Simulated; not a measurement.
The relaxed structure here is a generated cell of Si2W: the first start was made by placing the elements on the sites of a structure type, and the end was not matched to a known phase here, so it may be hypothetical. Known forms of Si2W include space group No. 139.

A relaxed structure of Si$_{2}$W. Space group Cmcm (No. 63), AFLOW prototype A2B_oC12_63_2c_c (C49, as in ZrSi2). Level of theory: PBEsol (plane waves to 420 eV, PAW, scalar-relativistic).

```xyz
6
Lattice="1.7116 -7.6365 0.0000 1.7116 7.6365 0.0000 0.0000 0.0000 3.3568" Properties=species:S:1:pos:R:3 pbc="T T T"
Si     1.7116    -6.7074     2.5176
Si     1.7116     6.7074     0.8392
Si     1.7116     3.8450     2.5176
Si     1.7116    -3.8450     0.8392
W      1.7116    -1.9447     2.5176
W      1.7116     1.9447     0.8392
```

```yaml
volume_per_atom: 14.63 Å³
density: 9.08 g/cm³
band_gap: zero (metallic)
Density of states at the Fermi level: about 0.34 states/eV/atom (0.05 eV Fermi–Dirac broadening, 14×14×14 k-mesh)
shortest_distances: Si–Si 2.40 Å; Si–W 2.52 Å; W–W 3.36 Å
k-mesh: 14×14×14
```

Band energies at high-symmetry points (eV from the Fermi level; labels of this space group; no spin-orbit coupling), from −5 eV up to 2.0 eV:

```json
[
 {"point": "Γ", "energies": "-4.57 -4.24 -3.96 -3.88 -3.29 -2.23 -1.84 -1.12 -0.92 0.18 0.29 0.77 1.44 1.77"},
 {"point": "Y", "energies": "-4.56 -4.33 -3.90 -3.86 -2.83 -2.05 -1.18 -1.16 -0.54 0.11 0.37 1.05 1.25 1.39 1.90"},
 {"point": "C0", "energies": "-3.83 -3.05 -2.93 -2.83 -2.68 -1.61 -1.47 -0.60 0.53 1.44 1.61 1.91"},
 {"point": "Σ0", "energies": "-3.83 -3.05 -2.93 -2.83 -2.68 -1.61 -1.47 -0.60 0.53 1.44 1.61 1.91"},
 {"point": "Z", "energies": "-3.06 -3.06 -2.99 -2.99 -2.29 -2.29 -1.62 -1.62 1.86 1.86 1.91 1.91"},
 {"point": "A0", "energies": "-4.74 -4.74 -4.17 -4.17 -3.10 -3.10 -0.44 -0.44 0.97 0.97 1.83 1.83"},
 {"point": "E0", "energies": "-4.74 -4.74 -4.17 -4.17 -3.10 -3.10 -0.44 -0.44 0.97 0.97 1.83 1.83"},
 {"point": "T", "energies": "-3.70 -3.70 -2.90 -2.90 -2.26 -2.26 -1.97 -1.97 1.85 1.85"}
]
```

No spin polarisation in the result.

The run could not lower the symmetry of its start; a shaken copy of this end point relaxes with PBEsol to P4/nmm (No. 129), 0.36 eV/atom lower.
